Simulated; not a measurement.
Crystals of one structure type (zinc blende) and one family of elements, relaxed and computed with PBEsol in a plane-wave PAW code.

```json
[
 {"crystal": "BN", "V (Å³/atom)": "5.86", "K_Hill (GPa)": "385"},
 {"crystal": "AlN", "V (Å³/atom)": "10.48", "K_Hill (GPa)": "201"},
 {"crystal": "GaN", "V (Å³/atom)": "11.38", "K_Hill (GPa)": "188"},
 {"crystal": "BP", "V (Å³/atom)": "11.54", "K_Hill (GPa)": "?"},
 {"crystal": "GaAs", "V (Å³/atom)": "22.66", "K_Hill (GPa)": "69.4"},
 {"crystal": "InP", "V (Å³/atom)": "25.40", "K_Hill (GPa)": "66.9"}
]
```

**Question.** Fit a straight line to ln K against ln V and predict the withheld value.

**Answer.** Least squares on the 5 shown rows: ln K = -1.24 × ln V + (8.188), with a scatter of 5 %. For BP this gives 173. The run itself gave 170, within the scatter.

All cells were relaxed under the symmetry of their starts (and spin orders); stability against distortions was not tested throughout. Scalar-relativistic: spin–orbit coupling is off unless named, which matters more the heavier the elements.

Potentials: the earlier of the program's two PAW sets. The files were generated under PBE; for other functionals the program regenerates the frozen cores, and for LDA and PBEsol the local potential too.
